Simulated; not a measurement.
YGe$_{2}$Pd:
```xyz
16
Lattice="8.5226 4.3597 0.0000 -8.5226 4.3597 0.0000 -1.0799 0.0000 4.1548" Properties=species:S:1:pos:R:3 pbc="T T T"
Y      4.7811     4.3597     1.2441
Y     -5.8610     4.3597     2.9107
Y     -0.5400     2.1268     2.0774
Y     -0.5400     6.5927     2.0774
Ge     6.2706     4.3597     3.8497
Ge    -7.3505     4.3597     0.3051
Ge    -3.7280     3.0522     1.2473
Ge     2.6480     5.6672     2.9075
Ge     2.6480     3.0522     2.9075
Ge    -3.7280     5.6672     1.2473
Ge     1.1700     4.3597     0.3023
Ge    -2.2499     4.3597     3.8524
Pd     2.3564     6.5288     0.6141
Pd    -3.4363     2.1907     3.5407
Pd    -3.4363     6.5288     3.5407
Pd     2.3564     2.1907     0.6141
```

Relaxed with r²SCAN. Special points in fractions of this cell's reciprocal vectors: Γ (0.000, 0.000, 0.000); C (0.320, 0.320, 0.000); C2 (-0.320, 0.680, 0.000); Y2 (-0.500, 0.500, 0.000); M2 (-0.500, 0.500, 0.500); D (-0.250, 0.750, 0.500); D2 (0.250, 0.250, 0.500); A (0.000, 0.000, 0.500); L2 (0.000, 0.500, 0.500); V2 (0.000, 0.500, 0.000).

**Question.** List the band energies nearest the Fermi level at these points for r²SCAN in a plane-wave PAW code.

**Answer.** In eV from the Fermi level; about four levels below and three above (degenerate sets whole), none deeper than 8.9 eV; points with the same levels are listed once.

| k | below | above |
|---|---|---|
| Γ | -1.18 -0.84 -0.76 -0.73 | 0.13 0.31 0.52 |
| C | -1.20 -1.09 -0.28 -0.06 | 0.33 0.37 0.40 |
| Y2 | -1.28 -1.14 -1.10 -0.31 | 0.28 0.31 0.64 |
| M2 | -1.55 -1.26 -0.84 -0.69 | 0.81 1.04 1.11 |
| D | -1.19 -1.10 -0.77 -0.12 | 0.76 1.47 1.81 |
| L2 | -1.43 -1.22 -1.04 -0.99 | 0.07 0.93 1.45 |
| V2 | -1.46 -1.46 -0.86 -0.17 -0.02 | 0.19 0.34 0.59 |

Space group Immm. The first step of the workflow began from a Materials Project structure, measured or hypothetical; the Crystallography Open Database copy checked does not list it. Its standing as an ambient phase is unchecked. Symmetry was held in the r²SCAN relaxation; whether a distortion lowers the energy is not shown. No spin polarisation was allowed. Point labels and valley counts follow the cell and symmetry of the run, lower than the named group. Spin–orbit coupling is left out wherever it is not named.

Potentials: the later of the program's two PAW sets.
